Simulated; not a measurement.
# Relaxing Ta₂Pb

Computed with DFT PBE, scalar-relativistic, plane waves, PAW. (420 eV cutoff, 15×15×6 k-mesh, Gaussian smearing of 0.10 eV, no spin polarisation)

What was changed in Ta2C: C → Pb on all its sites, cell and atoms relaxed.

Spin–orbit coupling is left out, which can shift energies with elements as heavy as these.

Input:

```yaml
crystal:
  lattice:
    - [3.3207591101, 0.0, 0.0]
    - [-1.6603795551, 2.8758617492, 0.0]
    - [0.0, 0.0, 6.8062886755]
  atoms:
    - { symbol: Ta, position: [0.3333333333, 0.6666666667, 0.3577760221] }
    - { symbol: Ta, position: [0.6666666667, 0.3333333333, 0.6422239779] }
    - { symbol: Pb, position: [0.0, 0.0, 0.0] }
basis:
  ecutwfc: 420
kpoints:
  mp_grid: { grid: [15, 15, 6] }
hamiltonian:
  xc: pbe
scf:
  occupations: { method: gaussian, width: 0.1 }
output:
  forces: true
  stress: true
  eigenvalues: true
relax:
  adjacent_minimum: "off"
  f_tol: 0.01
  max_steps: 60
  cell: { stress_tol: 0.1 }
```

F is the free energy. Steps run on the plane waves of an earlier cell, but the last one, and at times one on the way, on a freshly chosen basis, so a repeated geometry can differ a little in energy.

Steps:

```csv
step,F − F(1) (eV),largest force component (eV/Å),V (Å³/atom),P (GPa)
1,0.0000,0.047,21.667,-0.22
2,0.0005,0.107,21.572,0.58
3,-0.0002,0.000,21.646,-0.01
4,-0.0001,0.000,21.646,-0.01
```

Relaxed structure:

```
CELL_PARAMETERS angstrom
3.31798 0.00000 0.00000
-1.65899 2.87345 0.00000
0.00000 0.00000 6.81112
ATOMIC_POSITIONS crystal
Ta 0.33333 0.66667 0.35808
Ta 0.66667 0.33333 0.64192
Pb 0.00000 0.00000 0.00000
```

Symmetry: P-3m1, No. 164, trigonal system. The conventional cell has a = 3.318 Å, b = 3.318 Å, c = 6.811 Å, α = 90.00°, β = 90.00°, γ = 120.00°. Ta (site symmetry 3m) is surrounded by 3 Ta at 2.72 Å and 3 Pb at 3.10 Å. Around Pb (site symmetry -3m) lie 6 Ta at 3.10 Å and 6 Pb at 3.32 Å.

The run converged. The run took about 20 core-seconds.